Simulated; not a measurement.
Question: Monolayer NbAs4Ge2 (MA2Z4 (prismatic core, outer Z over the empty site)-type, P-6m2 in the vacuum cell, 7 atoms) is relaxed with DFT-PBE with PAW potentials. What in-plane lattice and thickness result?

Answer: a = 3.764 Å; 10.19 Å between the outermost nuclei.

Electronic character: metallic. Work function: 4.96 eV. Gap with spin–orbit coupling: none.

The layer was typed in or built on a layer type; whether it exists free-standing was not checked. The PBE relaxation kept the symmetry of its start; its stability against distortions is not shown here. The workflow began spin-polarised and lost its moments. The cell computed holds one magnetic atom, so no antiferromagnetic order was within reach. Scalar-relativistic: spin–orbit coupling is off unless named, which matters more the heavier the elements.

Potentials: the later of the program's two PAW sets.
